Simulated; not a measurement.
In PBE (plane waves, PAW), CaSi3Ir in the tetragonal phase (I4mm; Ca on 2a, Si on 2a, Si on 4b, Ir on 2a) relaxes to a = 4.216 Å, c = 9.900 Å. Its formation energy from the elements is -0.63 eV/atom, with no fitted shifts.

Electronic character: metallic (no gap).

The workflow started from a Materials Project entry (that database holds measured and hypothetical structures alike); the Crystallography Open Database copy checked does not list it. Its standing as an ambient phase is unchecked. Symmetry was held in the PBE relaxation; whether a distortion lowers the energy is not shown. No spin polarisation was allowed. The references are the lowest solids computed at this level, not always the standard phases. Spin–orbit coupling is left out wherever it is not named.

Potentials: the later of the program's two PAW sets.
